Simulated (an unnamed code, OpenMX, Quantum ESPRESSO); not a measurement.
**TaS2: 3 runs at one level of theory**

```
S Ta
1.0
     3.32000    0.00000    0.00000
    -1.66000    2.87520    0.00000
     0.00000    0.00000   24.14501
S Ta
4 2
Direct
  0.00000 0.00000 0.31062
  0.33333 0.66667 0.43687
  0.66667 0.33333 0.56313
  0.00000 0.00000 0.68938
  0.66667 0.33333 0.37375
  0.33333 0.66667 0.62625
```

Alike in all runs: functional PBE; k mesh 9 × 9 × 1; occupations fermi-dirac, width 0.05 eV; no spin polarisation; no spin-orbit coupling.

| program and potentials | plane-wave cutoff (eV) | notes | largest force (eV/Å) |
| --- | --- | --- | --- |
| unnamed code, unnamed-code PAW | 420 | - | 0.579 |
| OpenMX, OpenMX 2013 PBE set, S7.0-s2p2d1f1, Ta7.0-s3p2d2f1, grid cutoff 400 Ry | - | atomic basis | 0.683 |
| Quantum ESPRESSO, PseudoDojo 0.4.1 SR PBE standard | 789 | - | ? |

Task: Estimate from the other rows what the run with Quantum ESPRESSO, PseudoDojo 0.4.1 SR PBE standard gave.

Result: Largest force 0.565 eV/Å. The other rows, which needn't bracket it: largest force 0.579 to 0.683.

Wall times: PBE single point in the unnamed code (6 atoms), 2 s on 4 threads, on Arm Neoverse V1. Time covers all that its run computed. The hosts were shared, so the times are rough. The unnamed code was a development build. Quantum ESPRESSO was version 7.5.
